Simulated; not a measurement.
Crystals of one structure type (rock salt), relaxed and computed with PBEsol (plane waves, PAW).

```csv
crystal,a (Å),ΔH_f (eV/atom),spin order and moments (μB),"highest Γ mode, no LO–TO term (cm⁻¹)",B₀ by P(V) fit (GPa)
AlPt,5.081,-0.56,not spin-polarised,223,148
CoW,4.820,0.85,moments vanished,168,256
MoW,5.180,1.36,not spin-polarised,187,219
MoPt,5.182,0.77,not spin-polarised,118,220
PtW,___,___,not spin-polarised,___,___
```

Task: What belongs in the gaps?

Result: 
- PtW, a (Å): 5.202
- PtW, ΔH_f (eV/atom): 0.92
- PtW, highest Γ mode, no LO–TO term (cm⁻¹): 97
- PtW, B₀ by P(V) fit (GPa): 243

Typed or built starts, not in the databases checked: AlPt, rock salt; CoW, rock salt; MoW, rock salt; MoPt, rock salt; PtW, rock salt. Began spin-polarised and lost the moments: CoW, rock salt. Unstable at this level: CoW, rock salt; MoW, rock salt. All cells were relaxed under the symmetry of their starts (and spin orders); stability against distortions was not tested throughout. Rows with no word on spin ran without spin polarisation. Scalar-relativistic: spin–orbit coupling is off unless named, which matters more the heavier the elements.

Potentials: the earlier of the program's two PAW sets. The files were generated under PBE; for other functionals the program regenerates the frozen cores, and for LDA and PBEsol the local potential too.

Formation energies count from the lowest solids of the elements computed at the same level, not from gases.
